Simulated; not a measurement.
Total density of states per atom from plane-wave PAW PBEsol, in 0.25 eV bins, energy from the Fermi level:

(E (eV), states/eV/atom): (-7.85, 0.09); (-7.60, 0.11); (-7.35, 0.12); (-7.10, 0.11); (-6.85, 0.12); (-6.60, 0.19); (-6.35, 0.25); (-6.10, 0.46); (-5.85, 0.61); (-5.60, 0.90); (-5.35, 0.90); (-5.10, 1.10); (-4.85, 1.09); (-4.60, 1.13); (-4.35, 1.17); (-4.10, 0.83); (-3.85, 1.55); (-3.60, 1.29); (-3.35, 0.91); (-3.10, 0.93); (-2.85, 0.64); (-2.60, 0.43); (-2.35, 0.59); (-2.10, 1.38); (-1.85, 1.56); (-1.60, 1.80); (-1.35, 1.62); (-1.10, 2.15); (-0.85, 1.73); (-0.60, 1.69); (-0.35, 1.32); (-0.10, 1.13); (0.15, 0.80); (0.40, 0.82); (0.65, 1.07); (0.90, 1.23); (1.15, 1.38); (1.40, 2.03); (1.65, 2.53); (1.90, 2.03)

Q: Which of these materials gives this?
(A) Mn3Ir, P6_3/mmc (Mn on 6h, Ir on 2c)
(B) Sb2Au, fluorite or antifluorite type
(C) Ag2O, Pn-3m (Ag on 4c, O on 2a)
(D) NbIr, L1₀ or tetragonal B2

A: A, Mn3Ir, P6_3/mmc (Mn on 6h, Ir on 2c). Within 0.5 eV of the Fermi level: Mn 3d 81 %, Ir 5d 11 %. Projections are on Löwdin-orthogonalised atomic valence shells; empty p or d shells of many metals are not among them.

The first step of the workflow began from a Materials Project structure, measured or hypothetical; the Crystallography Open Database copy checked does not list it. Whether it is the stable phase at ambient conditions was not checked. The PBEsol relaxation kept the symmetry of its start; whether a distortion lowers the energy is not shown. The workflow began spin-polarised and lost its moments. Spin–orbit coupling is left out wherever it is not named.

Potentials: the later of the program's two PAW sets.
